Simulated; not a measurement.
Input:

MoN:
```
MoN
1.0
    0.00000     2.14606     2.14606
    2.14606     0.00000     2.14606
    2.14606     2.14606     0.00000
Mo N
1 1
Direct
  0.50000   0.50000   0.50000
  0.00000   0.00000   0.00000
```

This is the PBEsol-relaxed structure.

**Question.** All from plane-wave PAW PBEsol, unless another level is named. Estimate the electronic character.

**Answer.** metallic (no gap).

**Question.** What about the density of states at the Fermi level?

**Answer.** 0.84 states/eV per atom (mean over ±0.08 eV).

**Question.** Predict the formation energy from the elements (no fitted shifts).

**Answer.** -0.20 eV/atom.

**Question.** What about the gap with spin–orbit coupling?

**Answer.** none (metallic).

Space group Fm-3m (rock salt). The start of the workflow was typed in or built on a structure type; the Crystallography Open Database copy checked does not list it. COD files the formula under space group No. 186, so this cell is another polymorph or a model. Its standing as an ambient phase is unchecked. Symmetry was held in the PBEsol relaxation. At this level the phase is mechanically unstable. The workflow began spin-polarised and lost its moments. The references are the lowest solids computed at this level, not always the standard phases (solids in place of the gases). Spin–orbit coupling is left out wherever it is not named.

Potentials: the earlier of the program's two PAW sets. The files were generated under PBE; for other functionals the program regenerates the frozen cores, and for LDA and PBEsol the local potential too.
